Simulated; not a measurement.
CsCaH$_{3}$ (cubic perovskite, Pm-3m) at seven volumes, plane-wave PAW PBE, scaled uniformly. One row is withheld.

| V (Å³/atom) | P (GPa) | gap on the k-mesh (eV) |
|---|---|---|
| 17.988 | 2.61 | 3.04 |
| 18.581 | 1.61 | 3.08 |
| 19.174 | 0.75 | 3.12 |
| 19.767 | 0.00 | 3.16 |
| 20.360 | -0.64 | 3.19 |
| 20.953 | -1.21 | 3.21 |
| 21.546 | ? | ? |

**Question.** Fit the shown pressures and predict the withheld one.

**Answer.** P = (3/2)B₀(x^(7/2) − x^(5/2))[1 + (3/4)(B′ − 4)(x − 1)] with x = (V₀/V)^(2/3). Least squares on the six rows gives V₀ = 19.769 Å³/atom, B₀ = 23.2 GPa, B′ = 3.75. At V = 21.546, x = 0.9442 and P = -1.70 GPa. The run itself gave -1.70 GPa.

**Question.** Do the same for the gap.

**Answer.** A parabola in y = ln(V/V₀) gives E_g = 3.16 + (1.1)y + (-2)y² eV (coefficients rounded); at y = 0.0861 the unrounded fit gives 3.23 eV. The run gave 3.23 eV.

The workflow started from a Materials Project entry (that database holds measured and hypothetical structures alike); the Crystallography Open Database copy checked does not list it. Whether it is the stable phase at ambient conditions was not checked. The cell was relaxed with PBE under the symmetry of its start; its stability against distortions is not shown here. Scalar-relativistic: spin–orbit coupling is off unless named, which matters more the heavier the elements.

Potentials: the later of the program's two PAW sets.
